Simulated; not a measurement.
B:
```yaml
crystal:
  lattice:
    - [1.88579, 0.00000, 0.00000]
    - [0.00000, 1.88579, 0.00000]
    - [0.00000, 0.00000, 1.88579]
  atoms:
    - { symbol: B, position: [0.00000, 0.00000, 0.00000] }
```

Relaxed with r²SCAN. Special points in fractions of this cell's reciprocal vectors: Γ (0.000, 0.000, 0.000); X (0.000, 0.500, 0.000); M (0.500, 0.500, 0.000); R (0.500, 0.500, 0.500).

**Question.** List the valence band energies below the Fermi level at Γ, X and M for the unnamed program at the r²SCAN level (PAW).

**Answer.** In eV from the Fermi level; a degenerate level is repeated.

| k | below |
|---|---|
| Γ | -16.81 |
| X | -8.64 -6.77 |
| M | -2.03 -2.03 |

Space group Pm-3m (simple cubic). A made-up cell: these elements were put on the sites of a structure type; neither database checked (COD, Materials Project) lists it. It is not the phase usual at ambient conditions (space group No. 166). The cell was relaxed with r²SCAN under the symmetry of its start; whether a distortion lowers the energy is not shown.

Potentials: the earlier of the program's two PAW sets.
